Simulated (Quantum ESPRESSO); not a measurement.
Ge4GaSi2N, input and log of a self-consistent run

A calculation, not a measurement. The program is pw.x of Quantum ESPRESSO 7.5 (plane-wave density functional theory). The cell is made up: 8 atoms on a zincblende/diamond lattice, with randomly drawn elements, strain and displacements, not relaxed. PseudoDojo standard norm-conserving files (v0.5 for PBE, v0.4.1 for LDA and PBEsol) set the functional; there is no spin polarisation, spin-orbit coupling or dispersion term, and the masses in the input are unused placeholders.

Input:

```
&control calculation='scf', pseudo_dir='./dojo.nc.sr.pbe.v0_5.standard.upf', outdir='./o', disk_io='low', tprnfor=.true., tstress=.true. /
&system ibrav=0, nat=8, ntyp=4, nbnd=51, ecutwfc=84.00895049, nosym=.true., tot_charge=0,
 occupations='smearing', smearing='fd', degauss=0.0073498644
/
&electrons conv_thr=7.350e-09, electron_maxstep=60, /
ATOMIC_SPECIES
Ga 1.0 Ga.upf
Ge 1.0 Ge.upf
N 1.0 N.upf
Si 1.0 Si.upf
CELL_PARAMETERS angstrom
5.754 -0.0144 0.0
-0.0144 5.754 0.0
0.0 0.0 5.754
ATOMIC_POSITIONS angstrom
Ge 0.0541 0.0537 -0.076
Ge -0.0708 2.8983 2.8159
Ga 2.7457 -0.0056 2.9972
Ge 2.8704 2.8777 0.0222
Ge 1.3982 1.3812 1.435
Si 1.3861 4.1747 4.3388
Si 4.1872 1.3409 4.3589
N 4.2949 4.4277 1.4502
K_POINTS automatic
6 6 6 1 1 1
```

The log is shortened where brackets say so; the opening notice, blank lines, dates and the lines on written files are dropped, and the path of the files is cut. It prints rydbergs, bohrs and kilobars, and counts compression as positive stress.

```
     Program PWSCF v.7.5
     Parallel version (MPI & OpenMP), running on       4 processor cores
     Number of MPI processes:                 4
     Threads/MPI process:                     1
     [start-up lines left out]
     bravais-lattice index     =            0
     lattice parameter (alat)  =      10.8735  a.u.
     unit-cell volume          =    1285.5929 (a.u.)^3
     number of atoms/cell      =            8
     number of atomic types    =            4
     number of electrons       =        82.00
     number of Kohn-Sham states=           51
     kinetic-energy cutoff     =      84.0090  Ry
     charge density cutoff     =     336.0358  Ry
     scf convergence threshold =      7.3E-09
     mixing beta               =       0.7000
     number of iterations used =            8  plain     mixing
     Exchange-correlation= PBE
                           (   1   4   3   4   0   0   0)
     [axes and pseudopotential details left out]
   Cartesian axes
     site n.     atom                  positions (alat units)
         1        Ge     tau(   1) = (   0.0094021   0.0093326  -0.0132082  )
         2        Ge     tau(   2) = (  -0.0123044   0.5037002   0.4893798  )
         3        Ga     tau(   3) = (   0.4771796  -0.0009732   0.5208882  )
         4        Ge     tau(   4) = (   0.4988514   0.5001201   0.0038582  )
         5        Ge     tau(   5) = (   0.2429954   0.2400410   0.2493909  )
         6        Si     tau(   6) = (   0.2408925   0.7255278   0.7540470  )
         7        Si     tau(   7) = (   0.7277002   0.2330372   0.7575402  )
         8        N      tau(   8) = (   0.7464175   0.7694971   0.2520326  )
     number of k points=   108  Fermi-Dirac smearing, width (Ry)=  0.0073
     Number of k-points >= 100: set verbosity='high' to print them.
     Dense  grid:   133679 G-vectors     FFT dimensions: (  64,  64,  64)
     Estimated max dynamical RAM per process >     542.74 MB
     Estimated total dynamical RAM >       2.02 GB
     Initial potential from superposition of free atoms
     starting charge      81.9928, renormalised to      82.0000
     Starting wfcs are   57 randomized atomic wfcs
     total cpu time spent up to now is        8.1 secs
     per-process dynamical memory:   461.7 Mb
     Self-consistent Calculation
     iteration #  1     ecut=    84.01 Ry     beta= 0.70
     Davidson diagonalization with overlap
     ethr =  1.00E-02,  avg # of iterations =  3.4
     Threshold (ethr) on eigenvalues was too large:
     Diagonalizing with lowered threshold
     Davidson diagonalization with overlap
     ethr =  8.71E-04,  avg # of iterations =  1.5
     total cpu time spent up to now is       43.2 secs
     total energy              =    -904.49321218 Ry
     estimated scf accuracy    <       0.70999164 Ry
     iteration #  2     ecut=    84.01 Ry     beta= 0.70
     Davidson diagonalization with overlap
     ethr =  8.66E-04,  avg # of iterations =  8.0
     total cpu time spent up to now is       62.7 secs
     total energy              =    -904.23856335 Ry
     estimated scf accuracy    <       6.18223491 Ry
     iteration #  3     ecut=    84.01 Ry     beta= 0.70
     Davidson diagonalization with overlap
     ethr =  8.66E-04,  avg # of iterations =  5.4
     total cpu time spent up to now is       83.9 secs
     total energy              =    -904.89102857 Ry
     estimated scf accuracy    <       0.04535020 Ry
     iteration #  4     ecut=    84.01 Ry     beta= 0.70
     Davidson diagonalization with overlap
     ethr =  5.53E-05,  avg # of iterations =  5.4
     total cpu time spent up to now is      103.7 secs
     total energy              =    -904.90096291 Ry
     estimated scf accuracy    <       0.00546009 Ry
     iteration #  5     ecut=    84.01 Ry     beta= 0.70
     Davidson diagonalization with overlap
     ethr =  6.66E-06,  avg # of iterations =  4.7
     total cpu time spent up to now is      124.9 secs
     total energy              =    -904.90155079 Ry
     estimated scf accuracy    <       0.00252820 Ry
     iteration #  6     ecut=    84.01 Ry     beta= 0.70
     Davidson diagonalization with overlap
     ethr =  3.08E-06,  avg # of iterations =  2.0
     total cpu time spent up to now is      144.5 secs
     total energy              =    -904.90190858 Ry
     estimated scf accuracy    <       0.00025696 Ry
     iteration #  7     ecut=    84.01 Ry     beta= 0.70
     Davidson diagonalization with overlap
     ethr =  3.13E-07,  avg # of iterations =  2.0
     total cpu time spent up to now is      163.5 secs
     total energy              =    -904.90195800 Ry
     estimated scf accuracy    <       0.00000256 Ry
     iteration #  8     ecut=    84.01 Ry     beta= 0.70
     Davidson diagonalization with overlap
     ethr =  3.12E-09,  avg # of iterations =  4.1
     total cpu time spent up to now is      186.9 secs
     total energy              =    -904.90195953 Ry
     estimated scf accuracy    <       0.00000085 Ry
     iteration #  9     ecut=    84.01 Ry     beta= 0.70
     Davidson diagonalization with overlap
     ethr =  1.03E-09,  avg # of iterations =  2.0
     total cpu time spent up to now is      203.4 secs
     total energy              =    -904.90195972 Ry
     estimated scf accuracy    <       0.00000024 Ry
     iteration # 10     ecut=    84.01 Ry     beta= 0.70
     Davidson diagonalization with overlap
     ethr =  2.94E-10,  avg # of iterations =  2.0
     total cpu time spent up to now is      220.0 secs
     total energy              =    -904.90195977 Ry
     estimated scf accuracy    <       0.00000001 Ry
     iteration # 11     ecut=    84.01 Ry     beta= 0.70
     Davidson diagonalization with overlap
     ethr =  1.35E-11,  avg # of iterations =  3.9
     total cpu time spent up to now is      242.2 secs
     End of self-consistent calculation
     [lines on levels left out]
!    total energy              =    -904.90195977 Ry
     estimated scf accuracy    <          2.3E-09 Ry
     smearing contrib. (-TS)   =      -0.00451531 Ry
     internal energy E=F+TS    =    -904.89744446 Ry
     The total energy is F=E-TS. E is the sum of the following terms:
     one-electron contribution =    -522.17076582 Ry
     hartree contribution      =     310.27768135 Ry
     xc contribution           =    -227.86876132 Ry
     ewald contribution        =    -465.13559867 Ry
     convergence has been achieved in  11 iterations
     Forces acting on atoms (cartesian axes, Ry/au):
     atom    1 type  2   force =    -0.04500443   -0.04879219    0.01060172
     atom    2 type  2   force =    -0.04708847    0.01342839   -0.01214881
     atom    3 type  1   force =     0.01957083   -0.03230560   -0.02801422
     atom    4 type  2   force =     0.03171762    0.02056515    0.02839220
     atom    5 type  2   force =     0.01276822    0.01858141    0.01690009
     atom    6 type  4   force =    -0.00473056    0.02394220   -0.00482911
     atom    7 type  4   force =     0.02799125    0.03020328   -0.00898842
     atom    8 type  3   force =     0.00477554   -0.02562264   -0.00191345
     Total force =     0.124027     Total SCF correction =     0.000269
     Computing stress (Cartesian axis) and pressure
          total   stress  (Ry/bohr**3)                   (kbar)     P=      -67.69
  -0.00045677   0.00004482   0.00007709          -67.19        6.59       11.34
   0.00004482  -0.00048489   0.00005034            6.59      -71.33        7.41
   0.00007709   0.00005034  -0.00043871           11.34        7.41      -64.54
     init_run     :      7.71s CPU      7.98s WALL (       1 calls)
     electrons    :    233.24s CPU    234.17s WALL (       1 calls)
     forces       :      2.98s CPU      3.00s WALL (       1 calls)
     stress       :     10.40s CPU     10.64s WALL (       1 calls)
     [timing details left out]
     PWSCF        :   4m14.52s CPU   4m16.02s WALL
     JOB DONE.
```

In other units: free energy -12311.818 eV for the cell, pressure -6.77 GPa, largest force component 1.254 eV/Å. A rerun of the same cell at another strain at 1437 eV and a 8 x 8 x 8 mesh moved values by no more than 0.002 eV in energy, 0.02 GPa in stress and 0.011 eV/Å in force.